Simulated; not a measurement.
## P₄S₅: the gap from level to level

A database entry relaxed whole under r2SCAN at zero pressure (P2_1/m, No. 11):

```
P S
1.0
     6.52820    0.00000   -0.02413
     0.00000   11.31332    0.00000
    -2.94747    0.00000    6.09921
P S
8 10
Direct
  0.42275 0.14756 0.85405
  0.57725 0.64756 0.14595
  0.57725 0.85244 0.14595
  0.42275 0.35244 0.85405
  0.86468 0.25000 0.77141
  0.13532 0.75000 0.22859
  0.28656 0.25000 0.34472
  0.71344 0.75000 0.65528
  0.22519 0.10921 0.51805
  0.77481 0.60921 0.48195
  0.77481 0.89079 0.48195
  0.22519 0.39079 0.51805
  0.76353 0.10922 0.91572
  0.23647 0.60922 0.08428
  0.23647 0.89078 0.08428
  0.76353 0.39078 0.91572
  0.64130 0.25000 0.42794
  0.35870 0.75000 0.57206
```

Its volume is 24.98 Å³ an atom, +7.7 % against the entry's 23.20, a cell as deposited in COD (1975).

Single points on this cell with plane-wave PAW DFT (r2SCAN 500 eV, hybrids 420 eV; fermi-dirac occupations of width 0.020 eV; no moments): r2SCAN on a 4×4×4 Γ-centred mesh; HSE06 on a 4×2×2 Γ-centred mesh; PBE0 on a 4×2×2 Γ-centred mesh.

Task: How do gap, pressure and charges move from level to level?

Result: The runs give:

| level | gap (eV), or kind | pressure (GPa) | Bader charge of P (e) | Bader charge of S (e) |
| --- | --- | --- | --- | --- |
| r2SCAN | 2.63 | 0.0 | +0.75 | -0.60 |
| HSE06 | 3.33 | -0.4 | +0.75 | -0.60 |
| PBE0 | 4.05 | -0.6 | +0.76 | -0.61 |

Under r2SCAN the gap is 2.63 eV, over mesh and band path. HSE06 moves it by +0.70 eV and PBE0 by +1.43 eV; PBE0 keeps its exact exchange at long range, which widens the gap over HSE06's by 0.73 eV on their common mesh.

Caveats: the relaxation kept the start's symmetry; HSE06 is read on its mesh and at the zone's corners, PBE0 on its mesh alone; hybrid pressures are good to a few tenths of a GPa; no dispersion correction, so weakly bound layers or chains stand too far apart and gaps read wide; pressure is positive in compression.

Cost: 4 timed runs behind this (inputs of 18 atoms) took 62 s to 3.5 min of wall time each, on 6 threads of Intel Xeon 6975P-C (Granite Rapids). Launch command: `dft run input.yaml --threads 6 --pin off --max-ram 14336MiB --backend cpu --events-out ev --progress --plain --runs-dir out`. The hosts were shared, so the times are rough. The program was a development build.
